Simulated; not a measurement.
A starting guess for NbB2:

```yaml
crystal:
  lattice:
    - [3.11000, 0.00000, 0.00000]
    - [-1.55500, 2.69334, 0.00000]
    - [0.00000, 0.00000, 3.27000]
  atoms:
    - { symbol: B, position: [0.33333, 0.66667, 0.50000] }
    - { symbol: B, position: [0.66667, 0.33333, 0.50000] }
    - { symbol: Nb, position: [0.00000, 0.00000, 0.00000] }
```

Question: What pressure does the unnamed program at the r²SCAN level (PAW) find here?

Answer: 3.1 GPa.

Question: Cell and atoms are relaxed under the start's symmetry. What changes?

Answer: The volume grows by 1.2 % and the energy changes by -4 meV/atom; space group P6/mmm. Structure at the end of this first relaxation, on a coarse k-mesh:
```yaml
crystal:
  lattice:
    - [3.09370, 0.00000, 0.00000]
    - [-1.54685, 2.67923, 0.00000]
    - [0.00000, 0.00000, 3.34327]
  atoms:
    - { symbol: B, position: [0.33333, 0.66667, 0.50000] }
    - { symbol: B, position: [0.66667, 0.33333, 0.50000] }
    - { symbol: Nb, position: [0.00000, 0.00000, 0.00000] }
```

The workflow started from an entry of the Crystallography Open Database (COD). Its standing as an ambient phase is unchecked. The r²SCAN relaxation kept the symmetry of its start; whether a distortion lowers the energy is not shown. The run is not spin-polarised.

Potentials: the later of the program's two PAW sets.
